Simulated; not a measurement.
LiP and its competing phases

Level of theory: DFT PBE, scalar-relativistic, plane waves, PAW. Settings: cutoff 420 eV, Γ-centred meshes spaced at most about 0.3 Å⁻¹, and about 0.25 Å⁻¹ or finer for metals (2π included), Gaussian smearing. No spin polarisation.

Energies over the elements count from the elements' standard structures at the same level, with no fitted energy shifts. The references include black phosphorus.

Temperature and zero-point effects are left out. The reference form of P is held partly by dispersion forces, which this level lacks.

The competitors are the elements and 5 reference phases of this chemical system (from databases or known types: Li3P, Li3P7, LiP, LiP5, LiP7), relaxed at the same level; other known phases may be missing.

The candidate was reached from: GeTe type (R3m), changed on relaxing.

```cif
data_structure
_symmetry_space_group_name_H-M 'P 1'
_symmetry_Int_Tables_number 1
_cell_length_a 4.3538
_cell_length_b 4.3538
_cell_length_c 4.3538
_cell_angle_alpha 37.559
_cell_angle_beta 37.559
_cell_angle_gamma 37.559
_cell_volume 27.51
loop_
_atom_site_label
_atom_site_type_symbol
_atom_site_fract_x
_atom_site_fract_y
_atom_site_fract_z
_atom_site_occupancy
Li1 Li 0.00000 0.00000 0.00000 1
P1 P 0.50000 0.50000 0.50000 1
```

Question: Where does it stand against these competitors?

Answer: Not the lowest form: another structure of the same formula lies lower. Its formation energy is -0.280 eV/atom. The lowest competing phase at this composition is this:

| phase | space group | source | share of atoms | ΔE_f (eV/atom) |
| --- | --- | --- | --- | --- |
| LiP | P2_1/c (No. 14) | Materials Project | 1.0000 | -0.551 |

The candidate lies 0.27 eV/atom above this phase. The candidate matches no cell in the subsets of the Crystallography Open Database and the Materials Project at hand. A phase this far over the hull is unlikely to be made. It has the CuPt (L1_1) type.
